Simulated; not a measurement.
Question: AlPd (CsCl type, Pm-3m) is relaxed with plane-wave PAW PBEsol. What lattice parameters of the conventional cell result?

Answer: a = 3.042 Å.

The start of the workflow was typed in or built on a structure type; the Crystallography Open Database copy checked does not list it. Whether it is the stable phase at ambient conditions was not checked. Symmetry was held in the PBEsol relaxation; of distortions, only those at the zone centre were tested. The run is not spin-polarised.

Potentials: the earlier of the program's two PAW sets. The files were generated under PBE; for other functionals the program regenerates the frozen cores, and for LDA and PBEsol the local potential too.
